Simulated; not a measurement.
B2O3 in space group P3_121 (No. 152; B on 6c, O on 6c, O on 3a) at seven volumes, PBEsol in a plane-wave PAW code, shape and atoms relaxed at each. One row is withheld.

| V (Å³/atom) | P (GPa) | gap on the k-mesh (eV) |
|---|---|---|
| 8.313 | 4.91 | 6.52 |
| 8.587 | 2.87 | 6.49 |
| 8.861 | 1.25 | 6.44 |
| 9.135 | 0.00 | 6.38 |
| 9.409 | -0.92 | 6.33 |
| 9.683 | -1.58 | 6.27 |
| 9.957 | ? | ? |

Q: Fit the shown pressures and predict the withheld one.

A: P = (3/2)B₀(x^(7/2) − x^(5/2))[1 + (3/4)(B′ − 4)(x − 1)] with x = (V₀/V)^(2/3). Least squares on the six rows gives V₀ = 9.140 Å³/atom, B₀ = 35.4 GPa, B′ = 8.39. At V = 9.957, x = 0.9445 and P = -2.09 GPa. The run itself gave -2.05 GPa.

Q: Do the same for the gap.

A: A parabola in y = ln(V/V₀) gives E_g = 6.39 + (-1.8)y + (-4)y² eV; at y = 0.0856 that is 6.20 eV. The run gave 6.21 eV.

The first step of the workflow began from a Materials Project structure, measured or hypothetical; the Crystallography Open Database files this formula in space group No. 152, but the cells were not matched. Its standing as an ambient phase is unchecked. The cell was relaxed with PBEsol under the symmetry of its start; phonons on a q-mesh show no instability.

Potentials: the earlier of the program's two PAW sets. The files were generated under PBE; for other functionals the program regenerates the frozen cores, and for LDA and PBEsol the local potential too.
